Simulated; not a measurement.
A starting guess for SiB$_{2}$Mo$_{2}$:

```
CELL_PARAMETERS angstrom
      1.50340    -5.68370     0.00000
      1.50340     5.68370     0.00000
      0.00000     0.00000     2.97800
ATOMIC_POSITIONS crystal
  Si 0.00000 0.00000 0.00000
  Mo 0.35307 0.64693 0.50000
  Mo 0.64693 0.35307 0.50000
  B  0.20579 0.79421 0.00000
  B  0.79421 0.20579 0.00000
```

Task: What pressure and largest force component does r²SCAN (plane waves, PAW) find here?

Result: 21.9 GPa and 3.76 eV/Å.

Task: Cell and atoms are relaxed under the start's symmetry. What changes?

Result: The volume grows by 4.0 % and the energy changes by -137 meV/atom; space group Cmmm. Structure at the end of this first relaxation, on a coarse k-mesh:
```
CELL_PARAMETERS angstrom
      1.52965    -5.52018     0.00000
      1.52965     5.52018     0.00000
      0.00000     0.00000     3.13276
ATOMIC_POSITIONS crystal
  Si 0.00000 0.00000 0.00000
  Mo 0.36336 0.63664 0.50000
  Mo 0.63664 0.36336 0.50000
  B  0.20626 0.79374 0.00000
  B  0.79374 0.20626 0.00000
```

The start of the workflow was typed in or built on a structure type; neither database checked (COD, Materials Project) lists it. Its standing as an ambient phase is unchecked. Symmetry was held in the r²SCAN relaxation; its stability against distortions is not shown here. No spin polarisation was allowed.

Potentials: the later of the program's two PAW sets.
